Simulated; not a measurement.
## LaAu₃, relaxation

The command:

```bash
dft run input.yaml --threads 2 --pin off --max-ram 3584MiB --backend cpu --events-out ev --progress --plain --runs-dir out
```

input.yaml:

```yaml
crystal:
  lattice:
    - [6.444476, 0.0, 0.0]
    - [0.0, 5.002856, 0.0]
    - [0.0, 0.0, 5.105613]
  atoms:
    - { symbol: La, position: [0.0, 0.0, 0.655] }
    - { symbol: La, position: [0.5, 0.5, 0.345] }
    - { symbol: Au, position: [0.0, 0.5, 0.345] }
    - { symbol: Au, position: [0.5, 0.0, 0.655] }
    - { symbol: Au, position: [0.25, 0.0, 0.155] }
    - { symbol: Au, position: [0.75, 0.0, 0.155] }
    - { symbol: Au, position: [0.75, 0.5, 0.845] }
    - { symbol: Au, position: [0.25, 0.5, 0.845] }
  symmetry: { tolerance: 0.0003 }
kpoints:
  mp_grid: { grid: [4, 5, 5], shift: [0, 0, 0] }
magnetization:
  spin_polarized: false
scf:
  occupations: { method: fermi_dirac }
  lower_state_search: "off"
hamiltonian:
  pseudopotentials: { kind: paw }
  xc: pbe
basis:
  ecutwfc: 420
  fft_grid_basis: typed
relax:
  max_steps: 80
  cell: { p_target: 0.0 }
output:
  forces: true
  stress: true
  eigenvalues: true
  bader: true
  populations: true
  elf: true
  write_potential: true
  volumetric_format: npy
  dos:
    e_range: [-12, 8]
    de: 0.05
    projected: { site_lists: { Au: [Au], La: [La] } }
  write_density: true
checkpoint:
  read: saved_state
```

Origin of the cell: a known structure type with other elements, at an estimated volume, so it need not be a known compound.

The smearing width isn't typed, so it takes its default of 0.1 eV.

The saved state is a converged single point of the same cell.

Steps («new basis» is an SCF on plane waves selected anew at the same cell):

```
step  ΔF (meV/atom)  max force component (eV/Å)  P (GPa)  volume (Å³)  SCF iterations   step was
   1            0.0                       0.758    10.59       164.61               6   accepted
   2          -65.4                       0.151    -3.00       188.02               8   accepted
   3          -76.5                       0.106    -0.85       182.64               6   accepted
   4          -80.1                       0.079    -0.56       182.37               6   accepted
   5          -81.7                       0.124     0.46       181.52               7   accepted
   6          -83.1                       0.013     0.07       182.26               7   accepted
   7          -83.1                       0.001     0.00       182.47               6   accepted
   8          -83.6                       0.001     0.01       182.47               7  new basis
```

Step 1, with forces in eV/Å:

```xyz
8
Lattice="6.444 0.000 0.000 0.000 5.003 0.000 0.000 0.000 5.106" Properties=species:S:1:pos:R:3:forces:R:3 pbc="T T T" step=1
La    0.000    0.000    3.344    0.000    0.000    0.391
La    3.222    2.501    1.761    0.000    0.000   -0.391
Au    0.000    2.501    1.761    0.000    0.000   -0.758
Au    3.222    0.000    3.344    0.000    0.000    0.758
Au    1.611    0.000    0.791    0.275    0.000   -0.055
Au    4.833    0.000    0.791   -0.275    0.000   -0.055
Au    4.833    2.501    4.314    0.275    0.000    0.055
Au    1.611    2.501    4.314   -0.275    0.000    0.055
```

Step 2, with forces in eV/Å:

```xyz
8
Lattice="6.700 0.000 0.000 0.000 5.244 0.000 0.000 0.000 5.351" Properties=species:S:1:pos:R:3:forces:R:3 pbc="T T T" step=2
La    0.000    0.000    3.546    0.000    0.000   -0.151
La    3.350    2.622    1.805    0.000    0.000    0.151
Au    0.000    2.622    1.744    0.000    0.000   -0.088
Au    3.350    0.000    3.608    0.000    0.000    0.088
Au    1.714    0.000    0.832    0.125    0.000    0.113
Au    4.985    0.000    0.832   -0.125    0.000    0.113
Au    5.064    2.622    4.519    0.125    0.000   -0.113
Au    1.635    2.622    4.519   -0.125    0.000   -0.113
```

Step 3, with forces in eV/Å:

```xyz
8
Lattice="6.667 0.000 0.000 0.000 5.185 0.000 0.000 0.000 5.284" Properties=species:S:1:pos:R:3:forces:R:3 pbc="T T T" step=3
La    0.000    0.000    3.495    0.000    0.000   -0.058
La    3.333    2.592    1.789    0.000    0.000    0.058
Au    0.000    2.592    1.700    0.000    0.000   -0.106
Au    3.333    0.000    3.584    0.000    0.000    0.106
Au    1.714    0.000    0.842    0.104    0.000    0.067
Au    4.952    0.000    0.842   -0.104    0.000    0.067
Au    5.048    2.592    4.442    0.104    0.000   -0.067
Au    1.619    2.592    4.442   -0.104    0.000   -0.067
```

Step 4, with forces in eV/Å:

```xyz
8
Lattice="6.742 0.000 0.000 0.000 5.197 0.000 0.000 0.000 5.205" Properties=species:S:1:pos:R:3:forces:R:3 pbc="T T T" step=4
La    0.000    0.000    3.450    0.000    0.000    0.012
La    3.371    2.599    1.755    0.000    0.000   -0.012
Au    0.000    2.599    1.657    0.000    0.000   -0.079
Au    3.371    0.000    3.548    0.000    0.000    0.079
Au    1.772    0.000    0.860    0.077    0.000   -0.001
Au    4.969    0.000    0.860   -0.077    0.000   -0.001
Au    5.143    2.599    4.345    0.077    0.000    0.001
Au    1.599    2.599    4.345   -0.077    0.000    0.001
```

Step 5, with forces in eV/Å:

```xyz
8
Lattice="6.841 0.000 0.000 0.000 5.253 0.000 0.000 0.000 5.052" Properties=species:S:1:pos:R:3:forces:R:3 pbc="T T T" step=5
La    0.000    0.000    3.353    0.000    0.000    0.044
La    3.420    2.626    1.699    0.000    0.000   -0.044
Au    0.000    2.626    1.579    0.000    0.000    0.124
Au    3.420    0.000    3.472    0.000    0.000   -0.124
Au    1.890    0.000    0.860   -0.052    0.000   -0.019
Au    4.951    0.000    0.860    0.052    0.000   -0.019
Au    5.311    2.626    4.192   -0.052    0.000    0.019
Au    1.530    2.626    4.192    0.052    0.000    0.019
```

Step 8, with forces in eV/Å:

```xyz
8
Lattice="6.803 0.000 0.000 0.000 5.291 0.000 0.000 0.000 5.069" Properties=species:S:1:pos:R:3:forces:R:3 pbc="T T T" step=8
La    0.000    0.000    3.353    0.000    0.000   -0.001
La    3.402    2.645    1.716    0.000    0.000    0.001
Au    0.000    2.645    1.644    0.000    0.000   -0.001
Au    3.402    0.000    3.426    0.000    0.000    0.001
Au    1.880    0.000    0.825    0.000    0.000    0.001
Au    4.924    0.000    0.825    0.000    0.000    0.001
Au    5.281    2.645    4.244    0.000    0.000   -0.001
Au    1.522    2.645    4.244    0.000    0.000   -0.001
```

* Free energy lowered by: 83.6 meV/atom
* Volume change: 10.85 %
* Final pressure: 0.01 GPa
* Relaxation steps listed: 8

Caveats: no spin-orbit coupling, though heavy elements are present; the relaxation held the start's symmetry, so the end may be a saddle point.

Time: 2.5 min on 2 threads of Arm Neoverse V2 (shared host), peak memory 0.67 GiB, from a saved density.
